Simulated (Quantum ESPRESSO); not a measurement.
RbAsF6 (changed cell): field gradients at the nuclei

```
RbAsF6
1.0
    3.71746     2.14628     2.47588
   -3.71746     2.14628     2.47588
    0.00000    -4.29255     2.47588
Rb As F
1 1 6
Direct
  0.50000   0.50000   0.50000
  0.00000   0.00000   0.00000
  0.07071   0.71088   0.80329
  0.92929   0.28912   0.19671
  0.80329   0.07071   0.71088
  0.19671   0.92929   0.28912
  0.71088   0.80329   0.07071
  0.28912   0.19671   0.92929
```
The cell was made here from a computed Materials Project entry: F3 and its equivalents moved by 0.04 Å along (-0.52, -0.82, -0.26), space group kept. The parent is RbAsF6 in R-3; whether this form has been observed was not checked. Stability against distortions was not tested.

Computed: field gradients by a PBE PAW density (pw.x of a modified build of Quantum ESPRESSO, JTH datasets) with the all-electron reconstruction of Petrilli and co-workers, 22.5 Ha, k-mesh 5×5×5 through Γ.

```json
[
 {"site": "Rb (atom 1)", "site symmetry": "-3", "Vzz (10²¹ V/m²)": "0.23", "η_Q": "0.00", "∣C_Q∣ (MHz)": "1.54 (⁸⁵Rb)"},
 {"site": "As (atom 2)", "site symmetry": "-3", "Vzz (10²¹ V/m²)": "-0.99", "η_Q": "0.00", "∣C_Q∣ (MHz)": "7.53 (⁷⁵As)"},
 {"site": "F (atoms 3, 4, 5, 6, 7, 8)", "site symmetry": "1", "Vzz (10²¹ V/m²)": "19.33", "η_Q": "0.06", "∣C_Q∣ (MHz)": "–"}
]
```

Quadrupole moments taken as inputs (sizes, barn, from the tables of PySCF and pymatgen): ⁸⁵Rb 0.276, ⁷⁵As 0.314.

Convention: |Vzz| is the largest principal value, η_Q = (Vxx − Vyy)/Vzz, |C_Q| = |eQVzz/h|. Cores are frozen. Against all-electron runs on small test molecules, this scheme's |Vzz| missed by −8 % on As, −6 to +4 % (−29 % in KF) on F. Rb had no test against all-electron runs.
